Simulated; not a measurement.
**Question.** Each is relaxed and computed with DFT-PBE with PAW potentials. Which is the only metal?
A. LiGeN, P6_3mc (Li on 2b, Ge on 2a, N on 2b)
B. NbN, I4_1md (Nb on 4a, N on 4a)
C. GeS2, R-3m (Ge on 3a, S on 6c)
D. GeMo, I4_1md (Mo on 4a, Ge on 4a)

**Answer.** D, GeMo, I4_1md (Mo on 4a, Ge on 4a). GeMo: metal; NbN: gap 0.32 eV (indirect); LiGeN: gap 1.45 eV (indirect); GeS2: gap 0.67 eV (indirect). Constructed cells (a structure type filled with these elements, in neither database checked): GeMo, I4_1md (Mo on 4a, Ge on 4a); NbN, I4_1md (Nb on 4a, N on 4a); GeS2, R-3m (Ge on 3a, S on 6c). Not the usual ambient phase: NbN, I4_1md (Nb on 4a, N on 4a). Standing as an ambient phase not checked: LiGeN, P6_3mc (Li on 2b, Ge on 2a, N on 2b). Weakly bound layers, chains or molecules computed without a dispersion correction, so cells and soft constants are ill determined: GeS2, R-3m (Ge on 3a, S on 6c). All cells were relaxed under the symmetry of their starts (and spin orders); stability against distortions was not tested throughout. Rows with no word on spin ran without spin polarisation. Spin–orbit coupling is left out wherever it is not named.

Potentials: the later of the program's two PAW sets.
